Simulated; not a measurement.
Data:

LiF:
```yaml
crystal:
  lattice:
    - [0.00000, 2.00516, 2.00516]
    - [2.00516, 0.00000, 2.00516]
    - [2.00516, 2.00516, 0.00000]
  atoms:
    - { symbol: Li, position: [0.00000, 0.00000, 0.00000] }
    - { symbol: F, position: [0.50000, 0.50000, 0.50000] }
```

This is the HSE06-relaxed structure.

Question: All from plane-wave PAW HSE06, unless another level is named. Give the Bader charges.

Answer: Li +0.91, F -0.91 e.

Space group Fm-3m (rock salt). The cell was relaxed with HSE06 under the symmetry of its start.

Potentials: the earlier of the program's two PAW sets. The files were generated under PBE; for other functionals the program regenerates the frozen cores, and for LDA and PBEsol the local potential too.
